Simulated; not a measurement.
FeS2 (marcasite type, space group Pnnm)

```
FeS2
1.0
    4.43883     0.00000     0.00000
    0.00000     5.40942     0.00000
    0.00000     0.00000     3.38966
Fe S
2 4
Direct
  0.00000   0.00000   0.00000
  0.50000   0.50000   0.50000
  0.20628   0.37517   0.00000
  0.70628   0.12483   0.50000
  0.29372   0.87517   0.50000
  0.79372   0.62483   0.00000
```

Scan: atom 3 (S, nearest neighbour Fe at 2.226 Å; its periodic images, 3.4 Å or more away, move with it) is displaced along Cartesian x, direction (1.000, 0.000, 0.000) in Cartesian axes, by s. The other atoms stay.

These are PBE (plane waves to 420 eV, PAW, scalar-relativistic) values and carry that method's errors. k mesh 6×5×8 (Γ-centred), Fermi-Dirac smearing 0.05 eV. E stands for the smeared free energy. As the smearing reaches across the gap at some points, energies and forces of such displacements shift with the k mesh and the smearing. FeS2 is run without spin polarisation. FeS2 was relaxed with its symmetry unable to fall. Relaxed FeS2 has the space group of a phase filed in the COD or a table of measured cells, and wasn't matched to it further. ΔE is measured from the undisplaced structure.

Predict the ΔE (meV/cell) at s (Å) = -0.670, -0.268, -0.134, 0.134, 0.402.


```
s (Å)   ΔE (meV/cell)
------  -------------
-0.670           3248
-0.268            473
-0.134            117
0.134             117
0.402            1036
```

(A displaced cell: forces are minus the slopes of the energy, force constants its curvatures, and phonons follow from these.)
